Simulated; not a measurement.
ReB$_{2}$:
```cif
data_B2Re
_chemical_formula_sum 'Re1 B2'
_space_group_name_H-M_alt 'P 1'
_space_group_IT_number 1
_cell_length_a 2.92936
_cell_length_b 2.92936
_cell_length_c 3.45813
_cell_angle_alpha 90.000
_cell_angle_beta 90.000
_cell_angle_gamma 120.000
loop_
_space_group_symop_operation_xyz
  'x, y, z'
loop_
_atom_site_label
_atom_site_type_symbol
_atom_site_fract_x
_atom_site_fract_y
_atom_site_fract_z
_atom_site_occupancy
Re1 Re 0.00000 0.00000 0.00000 1
B1 B 0.33333 0.66667 0.50000 1
B2 B 0.66667 0.33333 0.50000 1
```

Relaxed with PBEsol.

Problem. Decompose the optical modes at the zone centre into irreducible representations, and say which are infrared and Raman allowed.

Solution. Point group 6/mmm: Γ_opt = A2u + B1g + E1u + E2g. Infrared: A2u, E1u. Raman: E2g.

Problem. Assign frequencies (DFPT, the unnamed program at the PBEsol level (PAW)).

Solution. E1u 133i, A2u 322, B1g 405, E2g 922 cm⁻¹.

Subscripts of B labels follow the axes of the standard setting.

Space group P6/mmm. A made-up cell: these elements were put on the sites of a structure type; neither database checked (COD, Materials Project) lists it. COD files the formula under space group No. 194, so this cell is another polymorph or a model. Whether it is the stable phase at ambient conditions was not checked. The cell was relaxed with PBEsol under the symmetry of its start. At this level the phase is dynamically unstable (imaginary phonons). The run is not spin-polarised. As this level gives no gap, phonon frequencies hold no LO–TO term and depend on the k-mesh and smearing (Fermi–Dirac, 0.1 eV here). Spin–orbit coupling is left out wherever it is not named.

Potentials: the earlier of the program's two PAW sets. The files were generated under PBE; for other functionals the program regenerates the frozen cores, and for LDA and PBEsol the local potential too.
